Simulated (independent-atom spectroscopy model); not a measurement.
## CrPb₂O₅: calculated X-ray and electron spectroscopy data

Density 7.075 g/cm³ (from a cell in the Crystallography Open Database); formula mass 546 g/mol; mass fractions Cr 9.5 %, Pb 75.8 %, O 14.6 %.

**Electron-excited X-ray lines.** Simulated for a thin foil from relativistic binary-encounter-Bethe cross sections with tabulated yields, Coster-Kronig feeding and branching; no absorption or detector response. Only a fixed set of main lines is modelled (Kα, Kβ; from Sc Lℓ, Lη, Lα, Lβ1-4,6,15, Lγ1-3; from Gd Mα and Mβ, which are rough), and Siegbahn partners within 80 eV are merged at their weighted mean. Lines under 0.5 % are left out.

Conditions: 300 keV beam, spectrum up to 20 keV.

| energy (keV) | assignment | relative intensity |
| --- | --- | --- |
| 0.500 | Cr Lℓ | 2.5 |
| 0.510 | Cr Lη | 0.75 |
| 0.525 | O Kα1,2 | 76.7 |
| 0.572 | Cr Lα1,2 | 15.9 |
| 0.581 | Cr Lβ1 | 5.0 |
| 0.652 | Cr Lβ3,4 | 1.1 |
| 2.347 | Pb Mα1,2 | 100.0 |
| 2.444 | Pb Mβ | 51.8 |
| 5.412 | Cr Kα1,2 | 32.6 |
| 5.947 | Cr Kβ1,3 | 4.2 |
| 9.184 | Pb Lℓ | 3.5 |
| 10.450 | Pb Lα2 | 6.7 |
| 10.551 | Pb Lα1 | 58.9 |
| 11.349 | Pb Lη | 0.62 |
| 12.142 | Pb Lβ6 | 0.85 |
| 12.307 | Pb Lβ4 | 3.0 |
| 12.614 | Pb Lβ1 | 22.9 |
| 12.620 | Pb Lβ2,15 | 12.6 |
| 12.794 | Pb Lβ3 | 3.2 |
| 14.765 | Pb Lγ1 | 4.7 |
| 15.097 | Pb Lγ2 | 0.77 |
| 15.216 | Pb Lγ3 | 0.91 |

**Photon attenuation.** Computed as the mass-weighted sum of elemental attenuation coefficients from the Elam tables.

```csv
hν (keV),μ/ρ (cm²/g),half-value layer (mm),photo (%),coherent (%),incoherent (%)
2.68,1862,0.000526,99.5,0.5,0.0
4.54,721.8,0.00136,99.0,1.0,0.0
15,89.24,0.0110,97.0,2.9,0.1
30,23.66,0.0414,95.0,4.5,0.4
80,1.906,0.514,81.7,12.6,5.8
100,4.261,0.230,93.6,3.9,2.6
122.1,2.591,0.378,91.4,4.5,4.1
470,0.1559,6.29,46.7,6.4,46.9
511,0.1389,7.05,42.9,6.1,51.0
661.7,0.1018,9.63,32.4,5.1,62.5
```

**X-ray optical constants.** Computed refractive index n = 1 − δ + iβ (Henke tables, independent atoms, no near-edge structure). The attenuation length counts photoabsorption alone, and no critical angle is given where β exceeds 0.3 δ.

```
hν (eV)          δ          β  attenuation length (μm)  critical angle (°)
   86.6  6.061e-02  4.319e-02                   0.0264                   –
  91.84  5.693e-02  3.612e-02                   0.0297                   –
    112  4.136e-02  1.652e-02                   0.0533                   –
    792  1.246e-03  7.374e-04                    0.169                   –
   1740  3.190e-04  6.881e-05                    0.824                1.45
 4510.8  5.687e-05  1.169e-05                     1.87               0.611
 6930.3  2.467e-05  2.890e-06                     4.93               0.402
   7770  1.965e-05  1.926e-06                     6.59               0.359
 8047.8  1.831e-05  1.699e-06                     7.22               0.347
17479.3  3.907e-06  3.676e-07                     15.4               0.160
```

The total electron density is 1.78 per Å³.

**Photoelectron survey.** Simulated survey. Each area is atoms × Dirac-Hartree-Slater cross section × dipole angular factor (unpolarised light) × TPP-2M mean free path, with flat transmission and tabulated elemental binding energies, so there are no chemical shifts. The TPP-2M gap parameter is set to 0, which shortens the paths if the solid is an insulator. Listed are full shells bound by more than 14 eV, with kinetic energy above 150 eV and area above 1 % of the strongest (a doublet is listed only if both partners pass the cuts on binding and kinetic energy, and then whole if its stronger partner passes 1 %); Auger lines and the 2s levels of N, O and F are left out, and shallow levels are bands in real solids.

Conditions: photon energy 1486.7 eV, 45° between source and analyser.

```
binding energy (eV)  assignment  relative intensity
               18.1    Pb 5d5/2                12.7
               20.7    Pb 5d3/2                 9.1
               42.2       Cr 3p                 4.6
               74.1       Cr 3s                 2.1
               83.3    Pb 5p3/2                10.1
              106.4    Pb 5p1/2                 3.9
              136.9    Pb 4f7/2               100.0
              141.7    Pb 4f5/2                78.4
              147.0       Pb 5s                 3.8
              412.2    Pb 4d5/2                85.3
              434.3    Pb 4d3/2                58.3
              532.0        O 1s                38.3
              574.1    Cr 2p3/2                21.1
              583.8    Cr 2p1/2                10.8
              643.5    Pb 4p3/2                34.5
              696.0       Cr 2s                 9.1
              761.9    Pb 4p1/2                10.2
              891.8       Pb 4s                 7.7
```
